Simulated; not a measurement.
Values for one crystal, relaxed and computed with an electronic-structure code at the PBEsol level (PAW); other levels are named.

```yaml
volume_per_atom: 10.90 Å³
band_gap: 2.85 eV (indirect)
HSE06 gap on the PBEsol cell: 4.40 eV
Electron effective mass with spin–orbit coupling: 1.00, 1.3, 2.1 mₑ (principal values)
Young's modulus: 146 GPa
mechanical_stability: stable (all eigenvalues of C positive)
Gap with spin–orbit coupling: 2.83 eV
```

Question: Pick the material that matches.
A) ZnWO4, P2/c (Zn on 2f, W on 2e, O on 4g, O on 4g)
B) MgO, CsCl type
C) ZrO2, Pnma (Zr on 4c, O on 4c, O on 4c)
D) SnO2, rutile

Answer: A, ZnWO4, P2/c (Zn on 2f, W on 2e, O on 4g, O on 4g)

The first step of the workflow began from a Materials Project structure, measured or hypothetical; the Crystallography Open Database files this formula in space group No. 13, but the cells were not matched. Its standing as an ambient phase is unchecked. Symmetry was held in the PBEsol relaxation; its stability against distortions is not shown here. No spin polarisation was allowed. No Hubbard U is applied. Scalar-relativistic: spin–orbit coupling is off unless named, which matters more the heavier the elements.

Potentials: the later of the program's two PAW sets.
